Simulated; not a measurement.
# A decomposition energy, worked out: La3Be4

All numbers below come from DFT PBE, scalar-relativistic, plane waves, PAW. All cells share a 420 eV cutoff and Γ-centred k meshes spaced at most about 0.3 Å⁻¹ (about 0.25 or finer for metals, 2π included). No spin polarisation.

Formation energies are uncorrected and refer to the elements' standard structures at the same level.

Temperature and zero-point effects are left out.

A trial structure of La3Be4 (reached from: Ge3As4 type (P-43m); relaxed: space group P-43m (No. 215), a = 5.500 Å) has a formation energy of 0.401 eV/atom. At its composition the lowest mixture among the elements and 1 reference phase computed alike (others may be missing) consists of these:

```json
{"phase": "La (solid)", "source": "element", "ΔE_f (eV/atom)": "0.000"}
{"phase": "LaBe13 (Fm-3c)", "source": "Materials Project", "ΔE_f (eV/atom)": "-0.131"}
```

Problem. Write the balanced decomposition and find its energy per atom, per formula unit and per mole of formula units.

Solution. Balancing La and Be gives 13 La3Be4 → 35 La + 4 LaBe13. The left side holds 91 atoms, and the products take 35/91 (La) and 56/91 (LaBe13) of them. The mixture therefore lies at 35/91 × (0.000) + 56/91 × (-0.131) = -0.081 eV/atom. The reaction energy is -0.081 − (0.401) = -0.482 eV/atom. Times 7 atoms that is -3.374 eV per La3Be4, and times 96.485 it is -326 kJ per mole of La3Be4. Decomposition is downhill, so the trial structure is unstable against this mixture.
